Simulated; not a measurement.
The relaxed structure here is a generated cell of BP: the first start was made by placing the elements on the sites of a structure type, and the end was not matched to a known phase here, so it may be hypothetical. Known forms of BP include space group No. 216.

One stationary structure of BP. Space group P4₂/mmc (No. 131). Method: r2SCAN (plane waves to 500 eV, PAW, scalar-relativistic).

```cif
data_B2P2
_chemical_formula_sum 'B2 P2'
_space_group_name_H-M_alt 'P 1'
_space_group_IT_number 1
_cell_length_a 3.00394
_cell_length_b 3.00394
_cell_length_c 5.25206
_cell_angle_alpha 90.000
_cell_angle_beta 90.000
_cell_angle_gamma 90.000
loop_
_space_group_symop_operation_xyz
  'x, y, z'
loop_
_atom_site_label
_atom_site_type_symbol
_atom_site_fract_x
_atom_site_fract_y
_atom_site_fract_z
_atom_site_occupancy
B1 B 0.00000 0.50000 0.50000 1
B2 B 0.50000 0.00000 0.00000 1
P1 P 0.50000 0.50000 0.75000 1
P2 P 0.50000 0.50000 0.25000 1
```

```yaml
volume_per_atom: 11.85 Å³
band_gap: zero (metallic)
Density of states at the Fermi level: about 0.37 states/eV/atom (0.05 eV Fermi–Dirac broadening, 15×15×9 k-mesh)
shortest_distances: B–P 1.99 Å; P–P 2.63 Å; B–B 3.00 Å
k-mesh: 15×15×9
```

Band energies at high-symmetry points (eV from the Fermi level; labels of this space group; no spin-orbit coupling), from −5 eV up to 3.0 eV:

```tsv
point	energies
Γ	-3.54 -3.54 -1.60 1.76 1.76 1.97 1.97 2.33
X	-3.75 -2.49 1.86
M	-3.26 0.37 0.37 0.44
Z	-3.03 -3.03 -0.98 -0.98
R	-2.79 -2.30 -0.79 1.72 2.86
A	-2.01 -2.01 -1.60 -1.60
```

No spin polarisation in the result.

The run could not lower the symmetry of its start; a shaken copy of this end point relaxes with r2SCAN to P2 (No. 3), 0.43 eV/atom lower.
